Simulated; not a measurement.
According to PBEsol in a plane-wave PAW code, K$_{2}$PtC$_{2}$ in the trigonal phase (P-3m1; K on 2d, Pt on 1b, C on 2c) relaxes to a = 5.098 Å, c = 5.191 Å. Against the elements it lies at -0.029 eV/atom, with no fitted shifts.

It is gapped at this level: 0.87 eV (indirect). The valence maximum lies at A and the conduction minimum at L (3 equivalent valleys). HSE06 on the same cell gives 1.57 eV. Gap from PBEsol with spin–orbit coupling: 0.61 eV. Electrons at the band edge weigh 0.10, 0.59, 0.87 mₑ (principal values).

An equation-of-state fit gives a bulk modulus of 284 kbar. The relaxed-ion elastic constants in GPa are C11 = 40.6, C12 = 18.1, C13 = 9.3, C14 = -3.5, C33 = 370, C44 = 6.2.

The first step of the workflow began from a Materials Project structure, measured or hypothetical; the Crystallography Open Database copy checked does not list it. Its standing as an ambient phase is unchecked. Symmetry was held in the PBEsol relaxation; whether a distortion lowers the energy is not shown. No spin polarisation was allowed. The references are the lowest solids computed at this level, not always the standard phases. Scalar-relativistic: spin–orbit coupling is off unless named, which matters more the heavier the elements.

Potentials: the later of the program's two PAW sets.
